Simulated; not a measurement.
Input file for the program:

Input:
```yaml
crystal:
  lattice:
    - [3.266427939, 0.0, 0.0]
    - [-1.6332139695, 2.8288095748, 0.0]
    - [0.0, 0.0, 12.9907877971]
  atoms:
    - { symbol: Ti, position: [0.3333333333, 0.6666666667, 0.5737098344] }
    - { symbol: Ti, position: [0.6666666667, 0.3333333333, 0.4262901656] }
    - { symbol: Ti, position: [0.6666666667, 0.3333333333, 0.0737098344] }
    - { symbol: Ti, position: [0.3333333333, 0.6666666667, 0.9262901656] }
    - { symbol: Bi, position: [0.3333333333, 0.6666666667, 0.25] }
    - { symbol: Bi, position: [0.6666666667, 0.3333333333, 0.75] }
    - { symbol: N, position: [0.0, 0.0, 0.0] }
    - { symbol: N, position: [0.0, 0.0, 0.5] }
kpoints:
  mp_grid: { grid: [14, 14, 4] }
  band_path:
    path:
      - [[0.0, 0.0, 0.0], [0.5, 0.0, 0.0], [0.3333333333, 0.3333333333, 0.0], [0.0, 0.0, 0.0], [0.0, 0.0, 0.5], [0.5, 0.0, 0.5], [0.3333333333, 0.3333333333, 0.5], [0.0, 0.0, 0.5]]  # Γ-M-K-Γ-A-L-H-A
      - [[0.5, 0.0, 0.5], [0.5, 0.0, 0.0]]  # L-M
      - [[0.3333333333, 0.3333333333, 0.5], [0.3333333333, 0.3333333333, 0.0]]  # H-K
    npoints: 12
basis: { xc_grid: 2 }
hamiltonian:
  xc: pbesol
  pseudopotentials: { kind: paw }
scf:
  n_extra_bands: 16
  convergence: { dr2_threshold: 0.0000000001 }
  occupations: { method: gaussian, width: 0.05 }
checkpoint: { write: metal.run }
output:
  forces: true
  stress: true
  eigenvalues: true
  cutoff_correction: 700 eV
  dos:
    e_range: [-15.0, 12.0]
    de: 0.05
    nscf_kmesh: { grid: [22, 22, 5] }
    projected: { site_lists: { cell: [Bi, N, Ti] } }
```

Output (shortened):

```
Pseudopotential: Ti, paw, valence charge 12
Pseudopotential: Bi, paw, valence charge 15
Pseudopotential: N, paw, valence charge 5
Functional definition: PBEsol
Crystal: 8 atoms, lattice volume = 120.036 Å³
Basis set: ecut = 420 eV, 2395 PW (Γ), exchange–correlation on 48×48×180 points (8 copies of the dense FFT grid, shifted against one another)
Bands: 60, of which v1, the nominal top of the filled ones, is band 44 counted from 1 (43 counted from 0)
Symmetry: 24 space group operations
Space group: P63/mmc (ITA 194), of the structure as read, at distance tolerance 4.9e-5 Å
k-points: 72 of 784
SCF iter   1: F=—  HF=-35144.857005 eV  |F-HF|=—  |Δ(HF+E_count)|=         —  Δρ=7.69e-3  dr2=5.48e-2  ethr=1.77e-3  ⟨swp⟩=6.0  Hψ=17502  notcnv=0  defer=54
preconditioner: auto → Kerker (q_TF=auto, 2.591 Å⁻¹)
SCF iter   2: F=—  HF=-35144.845273 eV  |F-HF|=—  |Δ(HF+E_count)|=   1.17e-2  Δρ=3.80e-3  dr2=1.47e-2  ethr=6.23e-5  ⟨swp⟩=2.0  Hψ=5409  notcnv=0  defer=707
SCF iter   3: F=—  HF=-35144.841866 eV  |F-HF|=—  |Δ(HF+E_count)|=   3.41e-3  Δρ=8.04e-4  dr2=1.10e-3  ethr=1.67e-5  ⟨swp⟩=2.0  Hψ=4612  notcnv=0  defer=707
SCF iter   4: F=—  HF=-35144.841584 eV  |F-HF|=—  |Δ(HF+E_count)|=   2.82e-4  Δρ=1.66e-4  dr2=5.16e-5  ethr=1.25e-6  ⟨swp⟩=2.0  Hψ=4765  notcnv=0  defer=707
SCF iter   5: F=—  HF=-35144.841641 eV  |F-HF|=—  |Δ(HF+E_count)|=   5.68e-5  Δρ=4.06e-5  dr2=1.76e-6  ethr=5.87e-8  ⟨swp⟩=2.6  Hψ=5801  notcnv=0  defer=707
SCF iter   6: F=—  HF=-35144.841646 eV  |F-HF|=—  |Δ(HF+E_count)|=   5.34e-6  Δρ=1.10e-5  dr2=1.38e-7  ethr=2.00e-9  ⟨swp⟩=2.4  Hψ=5787  notcnv=0  defer=707
SCF iter   7: F=—  HF=-35144.841646 eV  |F-HF|=—  |Δ(HF+E_count)|=   7.71e-9  Δρ=2.10e-6  dr2=5.90e-9  ethr=1.56e-10  ⟨swp⟩=2.0  Hψ=4688  notcnv=0  defer=707
SCF iter   8: F=—  HF=-35144.841646 eV  |F-HF|=—  |Δ(HF+E_count)|=   1.02e-9  Δρ=6.74e-7  dr2=4.90e-10  ethr=6.71e-12  ⟨swp⟩=2.0  Hψ=6175  notcnv=0  defer=707
SCF iter   9: F=-35144.841646 eV  HF=-35144.841646 eV  |F-HF|=4.37e-11  |Δ(HF+E_count)|=  1.53e-10  Δρ=1.85e-7  dr2=5.16e-11  ethr=1.00e-12  ⟨swp⟩=9.9  Hψ=20075  notcnv=0
SCF 1 converged in 9 iterations: F = -35144.841646 eV  dr2 = 5.16e-11
NSCF: frozen V_eff on 111 k-points
NSCF: frozen V_eff on 156 k-points
SCF converged after 9 iterations
Free energy (F): -35144.841646 eV
Harris-Foulkes:  -35144.841646 eV  (|F-HF|=4.37e-11)
Internal energy: -35144.837920 eV  (E = F + TS)
E sigma→0 (E₀):  -35144.839783 eV
Entropy (-TS):   -0.003726 eV (-0.466 meV/atom)
Estimated correction to a cutoff of 700 eV: -0.018216 eV
Fermi energy:    15.867423 eV
--- Per-component energies (eV) ---
  E_band       = -524.837638
  E_kinetic    = 1973.385217
  E_local      = -5965.243470  (includes V_loc(G=0)·N_el)
  E_nonlocal   = 1251.459130
  E_hartree    = 2225.312541
  E_xc         = -813.901562
  E_vxc        = -936.907529  (∫ρ·V_xc dr)
  E_paw        = -25356.892062  (= ΣΔE_a)
  E_vpaw       = -1298.155649  (= ΣTr[D̂ρ^β])
  E_aug_tail   = -0.000400  (compensation charges beyond the density's cutoff)
  E_ewald      = -8459.750554
  E_core_change = 0.793239  (= ΣΔE_core)
  E_smearing   = -0.003726  (= −TS)
  E_closure    =  0.000000  (closes the sum)
  Σ components = -35144.841646   (vs F -35144.841646, Δ=0.00e0)
  [band-id]    e_kinetic+e_local+e_nonlocal+2·e_hartree+e_vxc+e_vpaw+e_augmentation_tail = -524.837618   (vs E_band -524.837638, Δ=2.00e-5)
--- Forces (eV/Å), atoms counted from 1 ---
  atom   1  Ti     0.00000000     0.00000000     0.00005115
  atom   2  Ti     0.00000000     0.00000000    -0.00005115
  atom   3  Ti     0.00000000     0.00000000     0.00005115
  atom   4  Ti     0.00000000     0.00000000    -0.00005115
  atom   5  Bi     0.00000000     0.00000000     0.00000000
  atom   6  Bi     0.00000000     0.00000000     0.00000000
  atom   7  N      0.00000000     0.00000000     0.00000000
  atom   8  N      0.00000000     0.00000000     0.00000000
  max |Σ_I F_I| component: 1.85e-17 eV/Å
--- Stress (GPa, compression-positive) ---
        0.002147       0.000000       0.000000
        0.000000       0.002147       0.000000
        0.000000       0.000000      -0.007829
  P = ⅓ Tr σ = -0.0012 GPa (-0.012 kbar)
--- Band table (eV; the first three rows and the last of 72) ---
  k-point 0: bands = ["-41.0446", "-41.0445", "-40.8825", "-40.8823", "-17.7464", "-17.7418", "-17.3467", "-17.3467", "-17.3466", "-17.3466", "-17.2005", "-17.1951", "-17.1876", "-17.1876", "-17.1875", "-17.1875", "-7.2918", "-7.2918", "-7.2918", "-7.2918", …
  k-point 1: bands = ["-41.0446", "-41.0445", "-40.8824", "-40.8824", "-17.7458", "-17.7425", "-17.3467", "-17.3467", "-17.3466", "-17.3466", "-17.1997", "-17.1959", "-17.1875", "-17.1875", "-17.1875", "-17.1875", "-7.2918", "-7.2918", "-7.2918", "-7.2918", …
  k-point 2: bands = ["-41.0446", "-41.0446", "-40.8824", "-40.8824", "-17.7441", "-17.7441", "-17.3466", "-17.3466", "-17.3466", "-17.3466", "-17.1978", "-17.1978", "-17.1875", "-17.1875", "-17.1875", "-17.1875", "-7.2918", "-7.2918", "-7.2918", "-7.2918", …
  k-point 71: bands = ["-40.9435", "-40.9435", "-40.9302", "-40.9302", "-17.6653", "-17.6653", "-17.6547", "-17.6547", "-17.6133", "-17.6133", "-17.2480", "-17.2480", "-17.1881", "-17.1881", "-17.1839", "-17.1839", "-7.2036", "-7.2036", "-7.2017", "-7.2017", …
```

Cost: about 2.1 core-minutes (a rough figure) on shared cores.

Space group P6_3/mmc. The start of the workflow was typed in or built on a structure type; neither database checked (COD, Materials Project) lists it. Its standing as an ambient phase is unchecked. Symmetry was held in the PBEsol relaxation; whether a distortion lowers the energy is not shown. The run is not spin-polarised. Scalar-relativistic: spin–orbit coupling is off unless named, which matters more the heavier the elements.

Potentials: the later of the program's two PAW sets.

The program is a plane-wave DFT code.
